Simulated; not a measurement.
## CsCl-type AcBi

Level of theory: DFT, PBE, scalar-relativistic, no spin polarisation; plane waves to 600 eV with PAW datasets, Γ-centred 8×8×8 mesh, 0.05 eV Gaussian smearing; PAW files: the program's generated set soft_2.

```cif
data_structure
_symmetry_space_group_name_H-M 'Pm-3m'
_symmetry_Int_Tables_number 221
_cell_length_a 4.1836
_cell_length_b 4.1836
_cell_length_c 4.1836
_cell_angle_alpha 90.000
_cell_angle_beta 90.000
_cell_angle_gamma 90.000
_cell_volume 73.23
loop_
_atom_site_label
_atom_site_type_symbol
_atom_site_symmetry_multiplicity
_atom_site_Wyckoff_symbol
_atom_site_fract_x
_atom_site_fract_y
_atom_site_fract_z
_atom_site_occupancy
Ac1 Ac 1 a 0.00000 0.00000 0.00000 1
Bi1 Bi 1 b 0.50000 0.50000 0.50000 1
```

This is a trial structure made by placing the elements on a prototype's sites, so it needn't be the stable form.

Cell and atoms are those of this level's equilibrium.

The run used a cell of 2 atoms; the mesh refers to it.

```
Volume                               : 36.61 Å³/atom
Band gap                             : zero (metallic)
Density of states at the Fermi level : 0.41 states/(eV·atom)
Bader charges                        : Ac 1.41; Bi -1.41 e
Bulk modulus (Birch–Murnaghan)       : 46 GPa
Pressure derivative B0′              : 4.5
```

Estimate the formation energy from the elements (0 K, uncorrected) at this level of theory (PBE).

-0.80 eV/atom.

Fill in the f electrons (orthogonalised atomic orbitals) (PBE).

Ac 0.41.

Formal charges Ac³⁺, Bi³⁻ balance and leave closed shells on every ion, yet the run finds no gap: the anions' valence bands overlap the cations' empty bands by 0.5 eV on the mesh. A better functional would shrink the overlap, but with one this large it would likely leave a semimetal or metal.

Bader charges against formal ones: Ac +1.41 (+3), Bi −1.41 (−3). The cations give up 47 % of the formal charge; Bader charges stay under formal ones because the anions' density reaches into the cations' basins, the more so the higher the formal charge and the softer the anion.

No spin–orbit coupling, a notable omission for heavy elements.

Cost: 8 of the runs behind this (PBE single point; inputs of 2 atoms) took 10 to 49 s of wall time each (median 13 s), on 2 threads (processor not recorded). Launch command: `dft run input.yaml --threads 2 --pin off --max-ram 2662MiB --backend cpu --events-out ev --progress --plain --runs-dir out`. The program was a development build.
